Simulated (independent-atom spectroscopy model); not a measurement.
Calculated thin-foil intensities (RBEB ionisation, xraylib yields and rates) for an ideal detector. Only a fixed set of main lines is modelled (Kα, Kβ; from Sc Lℓ, Lη, Lα, Lβ1-4,6,15, Lγ1-3; from Gd Mα and Mβ, which are rough), and Siegbahn partners within 80 eV are merged at their weighted mean. Lines under 0.5 % are left out. Conditions: 200 keV beam, spectrum up to 20 keV.

**Question.** Every element of the compound shows at least one peak. Which elements are present, and in what ratio?

| energy (keV) | relative intensity |
| --- | --- |
| 0.525 | 54.1 |
| 2.307 | 49.1 |
| 2.464 | 3.0 |
| 4.453 | 4.0 |
| 4.929 | 1.2 |
| 5.031 | 100.0 |
| 5.489 | 44.1 |
| 5.497 | 6.7 |
| 5.593 | 10.1 |
| 5.660 | 0.90 |
| 5.851 | 16.4 |
| 6.327 | 7.4 |
| 6.610 | 4.0 |

In this model the signal per atom, relative to the largest, is 0.541 for the peak at 0.525, 0.982 for the peak at 2.307, 1.00 for the peak at 5.031.

**Answer.** Pr₂SO₂. Assignments: 0.525 O Kα1,2, 2.307 S Kα1,2, 2.464 S Kβ1,3, 4.453 Pr Lℓ, 4.929 Pr Lη, 5.031 Pr Lα1,2, 5.489 Pr Lβ1, 5.497 Pr Lβ4, 5.593 Pr Lβ3, 5.660 Pr Lβ6, 5.851 Pr Lβ2,15, 6.327 Pr Lγ1, 6.610 Pr Lγ2,3. Intensity over signal per atom gives O 54.1/0.541 ≈ 100, S 49.1/0.982 ≈ 50, Pr 100.0/1.00 ≈ 100, in the ratio 2 : 1 : 2.
